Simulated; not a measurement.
Unnamed-code input:

Unnamed-code input:
```yaml
crystal:
  lattice:
    - [0.0, 2.3540153346, 2.3540153346]
    - [2.3540153346, 0.0, 2.3540153346]
    - [2.3540153346, 2.3540153346, 0.0]
  atoms:
    - { symbol: Cd, position: [0.0, 0.0, 0.0] }
    - { symbol: O, position: [0.5, 0.5, 0.5] }
kpoints:
  mp_grid: { grid: [8, 8, 8] }
hamiltonian:
  xc: hse06
  pseudopotentials: { paw: { folder: ./paw }, kind: paw }
scf:
  n_extra_bands: 6
  occupations: { method: fixed }
output:
  eigenvalues: true
  eigenstates:
    e_range: [-9.0, 8.1]
    kpoints:
      - [0.0, 0.0, 0.5]  # VBM
      - [0.0, 0.0, 0.0]  # CBM
      - [0.0, 0.0, 0.0]  # GAMMA
      - [0.5, 0.0, 0.5]  # X
      - [0.5, 0.5, 0.5]  # L
      - [0.5, 0.25, 0.75]  # W
      - [0.375, 0.375, 0.75]  # K
      - [0.625, 0.25, 0.625]  # U
```

Output (shortened):

```
Pseudopotentials: kind: paw
Pseudopotential: Cd, paw, valence charge 20
Pseudopotential: O, paw, valence charge 6
Functional definition: HSE06
davidson cushion auto → on  (no smearing: the cushion is to keep the highest requested band from converging to the state above it …
Crystal: 2 atoms, lattice volume = 26.089 Å³
Basis set: ecut = 420 eV, 531 PW (Γ)
Bands: 19, of which v1, the nominal top of the filled ones, is band 13 counted from 1 (12 counted from 0)
Symmetry: 48 space group operations
Space group: Fm-3m (ITA 225), of the structure as read, at distance tolerance 3.0e-5 Å
k-points: 29 of 512
PAW frozen core: Cd, regenerated for the run's functional, and the local potential with it
PAW frozen core: O, regenerated for the run's functional, and the local potential with it
Initial density: superposition of atomic densities (chi_scale 0.1, normalization cell, long waves kept (reshape's long-wave potential 0.00 eV rms))
Initial wavefunctions: pseudopotential atomic-orbital guess
Eigensolver: davidson
Functional: x = pbe(κ = 0.804, μ = 0.2195149727645171), c = pbe(β = 0.06672455060314922), warm-up for x = pbe(κ = 0.804, μ = 0.2195149727645171) + 0.25 (exact …
SCF iter   1: F=—  HF=-8821.895342 eV  |F-HF|=—  |Δ(HF+E_count)|=         —  Δρ=8.94e-2  dr2=1.52e0  ethr=1.00e-1  ⟨swp⟩=6.3  Hψ=1867  notcnv=0
WARN: iter 1: σ=0 fill of 13 bands saw a band overlap (occupied 12.8080 eV > unoccupied 11.9905 eV) — on an unconverged iterate often a transient of an (band_overlap_at_count)
preconditioner: auto → none
SCF iter   2: F=—  HF=-8821.643839 eV  |F-HF|=—  |Δ(HF+E_count)|=   2.52e-1  Δρ=5.28e-2  dr2=6.77e-1  ethr=5.84e-3  ⟨swp⟩=3.1  Hψ=1614  notcnv=0  defer=1
iter 3 solved again at ethr=1.14e-4 eV; its pass at ethr=2.60e-3 eV (dr2=2.97e-2 eV) is discarded
SCF iter   3: F=—  HF=-8821.490306 eV  |F-HF|=—  |Δ(HF+E_count)|=   1.54e-1  Δρ=1.83e-2  dr2=3.04e-2  ethr=1.14e-4  ⟨swp⟩=2.6  Hψ=2555  notcnv=0  defer=1
SCF iter   4: F=—  HF=-8821.496748 eV  |F-HF|=—  |Δ(HF+E_count)|=   6.44e-3  Δρ=6.44e-3  dr2=5.07e-3  ethr=1.14e-4  ⟨swp⟩=2.5  Hψ=1241  notcnv=0
SCF iter   5: F=—  HF=-8821.498787 eV  |F-HF|=—  |Δ(HF+E_count)|=   2.04e-3  Δρ=4.32e-4  dr2=1.82e-5  ethr=1.95e-5  ⟨swp⟩=2.2  Hψ=1224  notcnv=0
SCF iter   6: F=—  HF=-8821.498813 eV  |F-HF|=—  |Δ(HF+E_count)|=   2.66e-5  Δρ=2.06e-4  dr2=5.00e-6  ethr=7.00e-8  ⟨swp⟩=3.9  Hψ=1718  notcnv=0
SCF iter   7: F=—  HF=-8821.498812 eV  |F-HF|=—  |Δ(HF+E_count)|=   1.02e-6  Δρ=5.78e-5  dr2=3.83e-7  ethr=1.92e-8  ⟨swp⟩=2.1  Hψ=1221  notcnv=0
SCF iter   8: F=-8821.498812 eV  HF=-8821.498812 eV  |F-HF|=8.55e-11  |Δ(HF+E_count)|=   9.01e-8  Δρ=5.12e-6  dr2=2.28e-9  ethr=1.47e-9  ⟨swp⟩=3.0  Hψ=1464  notcnv=0
SCF 1 converged in 8 iterations: F = -8821.498812 eV  dr2 = 2.28e-9
the semilocal solve that the exchange loop of this hybrid SCF starts from is a metal's under the fill by count (scf.occupations.method …
Crystal: 2 atoms, lattice volume = 26.089 Å³
Initial density: handed on by an earlier stage of this run
Initial wavefunctions: those handed on with the density
Functional: x = pbe(κ = 0.804, μ = 0.2195149727645171) + 0.25 (exact − pbe) at short range (hse, ω = 0.20786987370883472 Å⁻¹), c = pbe(β = 0.06672455060314922); HSE06 as pw.x's `hse` composes it (authors' and Libxc's form: `xc: wpbeh`)
Exchange kernel: α = 0.2500, screened, ω = 0.2079 Å⁻¹, Wigner–Seitz truncation, v(0) = 1046.8763 eV·Å³, q-mesh 8×8×8, nearest image of the exchange supercell L …
Frozen-core exchange: fock
iter 1 solved again at ethr=1.23e-4 eV; its pass at ethr=1.00e-1 eV (dr2=3.19e-2 eV) is discarded
SCF iter   1: F=—  HF=-8824.945487 eV  |F-HF|=—  |Δ(HF+E_count)|=         —  Δρ=1.16e-2  dr2=3.17e-2  ethr=1.23e-4  ⟨swp⟩=3.3  Hψ=2658  notcnv=0
preconditioner: auto → none
SCF iter   2: F=—  HF=-8824.937610 eV  |F-HF|=—  |Δ(HF+E_count)|=   7.88e-3  Δρ=7.01e-3  dr2=5.92e-3  ethr=1.11e-4  ⟨swp⟩=2.5  Hψ=1252  notcnv=0
SCF iter   3: F=—  HF=-8824.947269 eV  |F-HF|=—  |Δ(HF+E_count)|=   9.66e-3  Δρ=3.34e-3  dr2=2.97e-3  ethr=1.81e-5  ⟨swp⟩=3.0  Hψ=1388  notcnv=0
SCF iter   4: F=—  HF=-8824.946489 eV  |F-HF|=—  |Δ(HF+E_count)|=   7.79e-4  Δρ=8.06e-4  dr2=1.50e-4  ethr=1.10e-5  ⟨swp⟩=2.1  Hψ=1220  notcnv=0
SCF iter   5: F=—  HF=-8824.946864 eV  |F-HF|=—  |Δ(HF+E_count)|=   3.74e-4  Δρ=1.02e-3  dr2=2.71e-4  ethr=2.74e-7  ⟨swp⟩=3.1  Hψ=1530  notcnv=0
SCF iter   6: F=—  HF=-8824.946801 eV  |F-HF|=—  |Δ(HF+E_count)|=   6.28e-5  Δρ=3.04e-4  dr2=2.64e-5  ethr=2.74e-7  ⟨swp⟩=3.3  Hψ=1527  notcnv=0
SCF iter   7: F=-8824.946793 eV  HF=-8824.946793 eV  |F-HF|=5.86e-7  |Δ(HF+E_count)|=   7.60e-6  Δρ=5.81e-5  dr2=1.02e-6  ethr=1.00e-7  ⟨swp⟩=2.3  Hψ=1234  notcnv=0
SCF 2 stopped early in 7 iterations: F = -8824.946793 eV  dr2 = 1.02e-6
hybrid outer 1: dexx = +1.200e-2 eV, tail = 3.62e-5 eV
Crystal: 2 atoms, lattice volume = 26.089 Å³
Exchange kernel: α = 0.2500, screened, ω = 0.2079 Å⁻¹, Wigner–Seitz truncation, v(0) = 1046.8763 eV·Å³, q-mesh 8×8×8, nearest image of the exchange supercell L …
Frozen-core exchange: fock
SCF iter   1: F=—  HF=-8824.946802 eV  |F-HF|=—  |Δ(HF+E_count)|=         —  Δρ=8.08e-5  dr2=9.41e-7  ethr=6.95e-7  ⟨swp⟩=3.0  Hψ=1273  notcnv=0
preconditioner: auto → none
SCF iter   2: F=—  HF=-8824.946802 eV  |F-HF|=—  |Δ(HF+E_count)|=   1.19e-8  Δρ=3.08e-5  dr2=1.46e-7  ethr=3.27e-9  ⟨swp⟩=3.4  Hψ=1711  notcnv=0
SCF iter   3: F=-8824.946802 eV  HF=-8824.946802 eV  |F-HF|=4.72e-8  |Δ(HF+E_count)|=   2.48e-7  Δρ=1.38e-5  dr2=5.02e-8  ethr=3.33e-10  ⟨swp⟩=3.5  Hψ=1624  notcnv=0  defer=1
SCF 3 converged in 3 iterations: F = -8824.946802 eV  dr2 = 5.02e-8
hybrid outer 2: dexx = +3.791e-7 eV, tail = 1.32e-7 eV, Δε = 3.37e-3 eV (about 2.47e-4 eV left of the loop's levels)
the search or the solves at the SCF's close seem to have found levels that the self-consistency loop had missed (the run counts 1) …
NSCF: frozen V_eff on 8 k-points
hybrid SCF converged: 2 outer / 10 inner (+8 warm-up), last move |dexx| = 3.79e-7 eV, tail = 1.32e-7 eV
Stability not checked (fock_operator)
Free energy (F): -8824.946803 eV
Frozen-core exchange: fock
Harris-Foulkes:  -8824.946803 eV  (|F-HF|=4.72e-8)
Internal energy: -8824.946803 eV  (E = F + TS)
E sigma→0 (E₀):  -8824.946803 eV
Fermi energy:    11.530053 eV
--- Per-component energies (eV) ---
  E_band       = -423.649662
  E_kinetic    = 610.027066
  E_local      = -3067.465507  (includes V_loc(G=0)·N_el)
  E_nonlocal   = 173.522388
  E_hartree    = 1412.619438
  E_xc         = -182.311433
  E_vxc        = -227.851620  (∫ρ·V_xc dr)
  E_exx        = -107.685515  (= α·E_x^exact, valence–valence)
  E_paw        = -4206.069364  (= ΣΔE_a)
  E_vpaw       = -521.758735  (= ΣTr[D̂ρ^β])
  E_aug_tail   = 0.001194  (compensation charges beyond the density's cutoff)
  E_ewald      = -3456.956398
  E_core_change = -0.628671  (= ΣΔE_core)
  E_smearing   =  0.000000  (= −TS)
  E_closure    =  0.000000  (closes the sum)
  Σ components = -8824.946803   (vs F -8824.946803, Δ=-1.82e-12)
  [band-id]    e_kinetic+e_local+e_nonlocal+2·e_hartree+e_vxc+2·e_exx+e_vpaw+e_augmentation_tail = -423.657369   (vs E_band -423.649662, Δ=-7.71e-3)
--- Band table (eV; the first three rows and the last of 29) ---
  k-point 0: bands = ["-93.5634", "-53.3188", "-53.3188", "-53.3188", "-7.3752", "4.0005", "4.0005", "4.0005", "4.2524", "4.2524", "10.1667", "10.1667", "10.1667", "12.4192", "27.5944", "30.2618", "30.2618", "30.2618", "31.9224"]
  k-point 1: bands = ["-93.5632", "-53.3215", "-53.3192", "-53.3192", "-7.2660", "3.9409", "4.0039", "4.0039", "4.1757", "4.1757", "9.1465", "10.3779", "10.3779", "13.6869", "26.1161", "29.2054", "29.2054", "29.5886", "32.0347"]
  k-point 2: bands = ["-93.5627", "-53.3281", "-53.3202", "-53.3202", "-6.9902", "3.7113", "3.7463", "3.7463", "4.2925", "4.2925", "8.0194", "10.8659", "10.8659", "15.5379", "23.4463", "27.2535", "27.2535", "29.8441", "32.8497"]
  k-point 28: bands = ["-93.5618", "-53.3310", "-53.3310", "-53.3261", "-6.6171", "3.7778", "3.9058", "3.9058", "4.6896", "4.8650", "8.3512", "8.3512", "9.6155", "19.3633", "22.1909", "22.1909", "24.0954", "31.8777", "31.8777"]
  band table: 19 of 19 bands, residual norms ≤ 1.0e-3 eV
```

Cost: around 70 core-seconds (rough) on shared cores.

The points marked VBM and CBM come from a semilocal run.

The r²SCAN relaxation kept the symmetry of its start; phonons on a q-mesh show no instability. Spin–orbit coupling is left out wherever it is not named.

Potentials: the earlier of the program's two PAW sets.

The unnamed code is a plane-wave DFT program.
